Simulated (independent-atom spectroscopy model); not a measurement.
X-ray reflectivity of Ru / SiO₂

Calculated: specular X-ray reflectivity by Parratt recursion with Névot-Croce roughness and Henke factors; no beam divergence or background; θ is the grazing angle of incidence, not 2θ. Photon energy 8047.8 eV; layers from the top.

```
layer  density (g/cm³)  thickness (nm)  roughness of its top (nm)
   Ru            11.27            6.35                       0.93
 SiO₂              2.2       substrate                       0.64
```

```
θ (°)  log₁₀ R
  0.1    -0.02
 0.15    -0.03
  0.2    -0.04
 0.25    -0.08
  0.3    -0.13
 0.35    -0.20
  0.4    -0.29
 0.45    -0.41
  0.5    -0.58
 0.55    -0.79
  0.6    -1.06
 0.65    -1.39
  0.7    -1.81
 0.75    -2.38
  0.8    -3.36
 0.85    -4.04
  0.9    -3.09
 0.95    -2.81
    1    -2.73
 1.05    -2.74
  1.1    -2.81
 1.15    -2.94
  1.2    -3.12
 1.25    -3.35
  1.3    -3.64
 1.35    -4.00
  1.4    -4.43
 1.45    -4.77
  1.5    -4.76
 1.55    -4.60
  1.6    -4.51
 1.65    -4.48
  1.7    -4.51
 1.75    -4.58
  1.8    -4.70
 1.85    -4.85
  1.9    -5.03
 1.95    -5.22
    2    -5.43
 2.05    -5.63
```

The reflectivity stays below one half from 0.45° on. Away from its ends the grid shows 2 minima deeper than 0.02 in log₁₀ R, and log₁₀ R is -5.6 at 2.05°.
